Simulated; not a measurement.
Starting cell, SiO$_{2}$ (space group R32):

```
CELL_PARAMETERS angstrom
      3.96209     2.28752     2.60648
     -3.96209     2.28752     2.60648
      0.00000    -4.57503     2.60648
ATOMIC_POSITIONS crystal
  Si 0.71536 0.28464 0.50000
  Si 0.50000 0.71536 0.28464
  Si 0.28464 0.50000 0.71536
  O  0.30903 0.69097 0.50000
  O  0.50000 0.30903 0.69097
  O  0.69097 0.50000 0.30903
  O  0.00000 0.33348 0.66652
  O  0.66652 0.00000 0.33348
  O  0.33348 0.66652 0.00000
```

The atoms are displaced by Q × the pattern below (from a DFPT mode at Γ, largest move 1; Q in Å), at fixed cell.

```tsv
atom	x	y	z
Si1	0.000	0.424	0.046
Si2	-0.367	-0.212	0.046
Si3	0.367	-0.212	0.046
O4	0.000	1.000	0.006
O5	-0.866	-0.500	0.006
O6	0.866	-0.500	0.006
O7	-0.016	-0.009	-0.086
O8	0.016	-0.009	-0.086
O9	0.000	0.019	-0.086
```

Level of theory: LDA (plane waves to 420 eV, PAW, scalar-relativistic). k mesh 7×7×7 (Γ-centred), Fermi-Dirac smearing 0.05 eV. The energy includes the smearing's −TS. Left out: 4 of 13 points, with atoms too close for the PAW data. SiO2 was relaxed with its symmetry unable to fall. This structure of SiO2 comes from the Materials Project and wasn't matched to a measured cell, so whether it has been observed is unchecked; the measured ambient cells at hand have space group No. 92 or 136 or 152 or 180. ΔE is measured from the undisplaced structure.

```json
[
 {"Q (Å)": "-0.187", "ΔE (meV/cell)": "5046"},
 {"Q (Å)": "-0.093", "ΔE (meV/cell)": "1119"},
 {"Q (Å)": "0.000", "ΔE (meV/cell)": "0"},
 {"Q (Å)": "0.093", "ΔE (meV/cell)": "1119"},
 {"Q (Å)": "0.187", "ΔE (meV/cell)": "5046"}
]
```

Problem. Which DFPT wavenumber at Γ belongs to this mode?
A. 1025 cm⁻¹
B. 285 cm⁻¹
C. 42 cm⁻¹
D. 570 cm⁻¹

Solution. A, 1025 cm⁻¹. The curvature of the scan gives 1025 cm⁻¹

(A displaced cell: forces are minus the slopes of the energy, force constants its curvatures, and phonons follow from these.)
